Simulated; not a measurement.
**Relaxing TaSb**

Computed with an electronic-structure code, DFT PBE, scalar-relativistic, plane waves, PAW. Settings: 420 eV cutoff, 6×6×10 k-mesh, Gaussian smearing of 0.10 eV, no spin polarisation.

What was changed in TaN: N → Sb on all its sites, cell and atoms relaxed.

Spin–orbit coupling is left out, which can shift energies with elements as heavy as these.

Command:

```bash
dft run input.yaml --threads 1 --pin off --max-ram 2560MiB --backend cpu --events-out ev --progress --plain --runs-dir out
```

Input:

```yaml
crystal:
  lattice:
    - [7.1534022627, 0.0, 0.0]
    - [-3.5767011313, 6.195028083, 0.0]
    - [0.0, 0.0, 3.4068686593]
  atoms:
    - { symbol: Ta, position: [0.3333333333, 0.6666666667, 0.5] }
    - { symbol: Ta, position: [0.6666666667, 0.3333333333, 0.5] }
    - { symbol: Ta, position: [0.0, 0.0, 0.0] }
    - { symbol: Sb, position: [0.3798250311, 0.0, 0.0] }
    - { symbol: Sb, position: [0.6201749689, 0.6201749689, 0.0] }
    - { symbol: Sb, position: [0.0, 0.3798250311, 0.0] }
basis:
  ecutwfc: 420
kpoints:
  mp_grid: { grid: [6, 6, 10] }
hamiltonian:
  xc: pbe
scf:
  occupations: { method: gaussian, width: 0.1 }
output:
  forces: true
  stress: true
  eigenvalues: true
  write_density: true
  write_potential: true
  elf: true
  volumetric_format: npy
relax:
  adjacent_minimum: "off"
  f_tol: 0.01
  max_steps: 60
  cell: { stress_tol: 0.1 }
```

F is the free energy. Steps run on the plane waves of an earlier cell, but the last one, and at times one on the way, on a freshly chosen basis, so a repeated geometry can differ a little in energy.

Steps:

| step | F − F(1) (eV) | largest force component (eV/Å) | V (Å³/atom) | P (GPa) |
| --- | --- | --- | --- | --- |
| 1 | 0.0000 | 0.005 | 25.163 | 0.09 |
| 2 | -0.0005 | 0.014 | 25.216 | -0.09 |
| 3 | -0.0006 | 0.007 | 25.175 | 0.07 |
| 4 | -0.0007 | 0.001 | 25.193 | -0.01 |
| 5 | -0.0007 | 0.001 | 25.193 | -0.01 |

Relaxed structure:

```cif
data_structure
_symmetry_space_group_name_H-M 'P 1'
_symmetry_Int_Tables_number 1
_cell_length_a 7.1715
_cell_length_b 7.1715
_cell_length_c 3.3937
_cell_angle_alpha 90.000
_cell_angle_beta 90.000
_cell_angle_gamma 120.000
_cell_volume 151.16
loop_
_atom_site_label
_atom_site_type_symbol
_atom_site_fract_x
_atom_site_fract_y
_atom_site_fract_z
_atom_site_occupancy
Ta1 Ta 0.33333 0.66667 0.50000 1
Ta2 Ta 0.66667 0.33333 0.50000 1
Ta3 Ta 0.00000 0.00000 0.00000 1
Sb1 Sb 0.37922 0.00000 0.00000 1
Sb2 Sb 0.62078 0.62078 0.00000 1
Sb3 Sb 0.00000 0.37922 0.00000 1
```

It takes space group P-62m (No. 189, hexagonal). The conventional cell has a = 7.172 Å, b = 7.172 Å, c = 3.394 Å, α = 90.00°, β = 90.00°, γ = 120.00°. Around Ta (site symmetry -6) lie 6 Sb at 2.81 Å. Ta (site symmetry -62m) is surrounded by 3 Sb at 2.72 Å. Sb (site symmetry m2m) is surrounded by 5 Ta at 2.72 to 2.81 Å.

The run converged. It took 87 s on 1 thread of Intel(R) Xeon(R) 6975P-C (Granite Rapids), on a shared host, peak memory 0.58 GiB.